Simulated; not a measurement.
Data:

CsZn$_{4}$P$_{3}$:
```cif
data_CsP3Zn4
_chemical_formula_sum 'Cs1 Zn4 P3'
_space_group_name_H-M_alt 'P 1'
_space_group_IT_number 1
_cell_length_a 4.05734
_cell_length_b 4.05734
_cell_length_c 10.41865
_cell_angle_alpha 90.000
_cell_angle_beta 90.000
_cell_angle_gamma 90.000
loop_
_space_group_symop_operation_xyz
  'x, y, z'
loop_
_atom_site_label
_atom_site_type_symbol
_atom_site_fract_x
_atom_site_fract_y
_atom_site_fract_z
_atom_site_occupancy
Cs1 Cs 0.00000 0.00000 0.50000 1
Zn1 Zn 0.50000 0.00000 0.84905 1
Zn2 Zn 0.50000 0.00000 0.15095 1
Zn3 Zn 0.00000 0.50000 0.84905 1
Zn4 Zn 0.00000 0.50000 0.15095 1
P1 P 0.50000 0.50000 0.72714 1
P2 P 0.50000 0.50000 0.27286 1
P3 P 0.00000 0.00000 0.00000 1
```

This is the r²SCAN-relaxed structure.

Task: All from r²SCAN in a plane-wave PAW code, unless another level is named. Give the Bader charges.

Result: Cs +0.78, Zn +0.65, P -1.20 to -1.09 e.

Space group P4/mmm. The workflow started from a Materials Project entry (that database holds measured and hypothetical structures alike); the Crystallography Open Database files this formula in space group No. 123, but the cells were not matched. Its standing as an ambient phase is unchecked. The cell was relaxed with r²SCAN under the symmetry of its start; whether a distortion lowers the energy is not shown. Scalar-relativistic: spin–orbit coupling is off unless named, which matters more the heavier the elements.

Potentials: the later of the program's two PAW sets.
